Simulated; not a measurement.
A starting guess for Ce:

```xyz
1
Lattice="0.0000 2.5800 2.5800 2.5800 0.0000 2.5800 2.5800 2.5800 0.0000" Properties=species:S:1:pos:R:3 pbc="T T T"
Ce     0.0000     0.0000     0.0000
```
Starting moments (μB, in the order of the atoms Ce): 1.0.

**Question.** What pressure does plane-wave PAW LDA find here?

**Answer.** -9.6 GPa.

**Question.** Cell and atoms are relaxed under the start's symmetry. What changes?

**Answer.** The volume shrinks by 32.7 % and the energy changes by -484 meV/atom; space group Fm-3m. Structure at the end of this first relaxation, on a coarse k-mesh:
```xyz
1
Lattice="0.0000 2.2611 2.2611 2.2611 0.0000 2.2611 2.2611 2.2611 0.0000" Properties=species:S:1:pos:R:3 pbc="T T T"
Ce     0.0000     0.0000     0.0000
```

Symmetry was held in the LDA relaxation. The workflow began spin-polarised and lost its moments. The 4f shell is in the valence. No Hubbard U is applied. Spin–orbit coupling is left out wherever it is not named.

Potentials: the later of the program's two PAW sets.
